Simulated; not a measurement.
What DFT gives for LiC5

```
CELL_PARAMETERS angstrom
4.04994 -0.06193 -0.10788
-2.07860 3.65064 0.11864
-0.08851 0.06130 3.18792
ATOMIC_POSITIONS crystal
C 0.33364 0.66200 0.01212
C 0.67996 0.33035 0.01409
Li 0.00593 0.00799 0.00544
C 0.52205 0.04707 0.44835
C 0.50885 0.52194 0.48284
C 0.03022 0.52194 0.45652
```

Method: a composed functional ({exchange: pbe, correlation: pbe}), no spin polarisation; PAW, plane waves to 420 eV, 5×5×6 (shifted by 0, 0.5, 0 steps) mesh, fermi-dirac occupations (width 0.1 eV), atoms fixed.

(1) Is the cell too large or too small?

(2) Metal or insulator?

(3) Describe some of the short contacts.

(4) Which atom feels the largest force, and which way?

Origin: a cell with some sites substituted, so it need not be a known compound. Caveats: the k mesh is coarse if the cell is a metal; atoms or cell far from equilibrium.

Results:

(1) The pressure is -4.6 GPa (compression positive), so with the atoms held at these fractions the cell would first shrink; the forces are large, so a full relaxation may end otherwise. The principal stresses -24.0, 2.0, 8.1 GPa differ, so its shape would change too.

(2) It is a metal, with about 1.8 states/eV a cell as the mean within 0.25 eV of the Fermi level, mostly C p (74 %) and C s (23 %).

(3) C–C at 1.70 Å: least valence density 1.09 e/Å³ and ELF 0.80 there. Li–C at 2.33 Å: least valence density 0.10 e/Å³ and ELF 0.03 there. These are pseudo-fields; inside the PAW spheres they differ from the all-electron ones.

(4) The largest is on C2: 3.75 eV/Å, components (0.18, -0.92, 3.63). It makes 23° with the line to a nearest neighbour, C4 at 1.70 Å, pointing towards it.

Cost: the run behind this (6 atoms in its input) needed 60 s of wall time on one thread (processor not recorded). The program was a development build.
